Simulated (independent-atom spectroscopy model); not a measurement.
Simulated: specular X-ray reflectivity by Parratt recursion with Névot-Croce roughness and Henke factors; no beam divergence or background; θ is the grazing angle of incidence, not 2θ. Photon energy 17479.3 eV (λ = 0.7093 Å).

Task: A film of Ni lies on Al₂O₃ (density 3.95 g/cm³, roughness 0.92 nm). What thickness, density and surface roughness give this curve?

| θ (°) | log₁₀ R |
| --- | --- |
| 0.09 | -0.02 |
| 0.13 | -0.04 |
| 0.17 | -0.15 |
| 0.21 | -0.62 |
| 0.25 | -1.90 |
| 0.29 | -1.70 |
| 0.33 | -1.83 |
| 0.37 | -2.43 |
| 0.41 | -2.81 |
| 0.45 | -2.63 |
| 0.49 | -2.78 |
| 0.53 | -3.17 |
| 0.57 | -3.40 |
| 0.61 | -3.35 |
| 0.65 | -3.45 |
| 0.69 | -3.70 |
| 0.73 | -3.88 |
| 0.77 | -3.93 |
| 0.81 | -4.01 |
| 0.85 | -4.17 |
| 0.89 | -4.31 |
| 0.93 | -4.41 |
| 0.97 | -4.49 |
| 1.01 | -4.61 |
| 1.05 | -4.74 |
| 1.09 | -4.84 |
| 1.13 | -4.94 |
| 1.17 | -5.04 |
| 1.21 | -5.15 |
| 1.25 | -5.26 |
| 1.29 | -5.36 |
| 1.33 | -5.46 |
| 1.37 | -5.57 |
| 1.41 | -5.67 |
| 1.45 | -5.77 |
| 1.49 | -5.88 |
| 1.53 | -5.98 |
| 1.57 | -6.09 |
| 1.61 | -6.19 |
| 1.65 | -6.30 |
| 1.69 | -6.40 |
| 1.73 | -6.51 |
| 1.77 | -6.62 |
| 1.81 | -6.73 |
| 1.85 | -6.83 |
| 1.89 | -6.94 |
| 1.93 | -7.05 |
| 1.97 | -7.16 |
| 2.01 | -7.27 |
| 2.05 | -7.39 |

Result: The curve was made with thickness 11.6 nm, density 7.93 g/cm³ and roughness 0.34 nm. In a fit the fringe spacing fixes the thickness, the fringe contrast, and the critical angle where the film's is the higher one, the density, and the decay at high angle the roughness. Three successive clear minima on this grid, from 0.25° to 0.57°, give λ/(2Δsin θ) ≈ 13 nm without a refraction correction.
